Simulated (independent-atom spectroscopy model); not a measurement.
# Electron backscattering and penetration of Mg₂Mn₃InS₈

Material: Mg₂Mn₃InS₈, density 3.393 g/cm³ (from a DFT-relaxed cell). Simulated by single-scattering Monte Carlo in a thick homogeneous target (6000 tracks per energy, so values carry statistical noise): Dirac partial-wave elastic cross sections of free atoms and continuous slowing down by the Joy-Luo formula, without straggling or secondary electrons. Tracks are followed down to 3 % of the beam energy or 100 eV, whichever is larger.

Beam tilt 0° from the normal.

```csv
beam (keV),backscatter coefficient,mean exit energy / beam energy,depth holding 99 % of tracks (nm),median deposition depth (nm),radius holding 90 % of exits (nm)
2,0.25,0.67,67,21,33
5,0.26,0.66,270,89,150
15,0.26,0.66,1600,540,930
```

Run: 0.85 s of CPU time on 1 thread of Intel(R) Xeon(R) Processor @ 2.60GHz (shared host), peak memory 0.87 GiB.
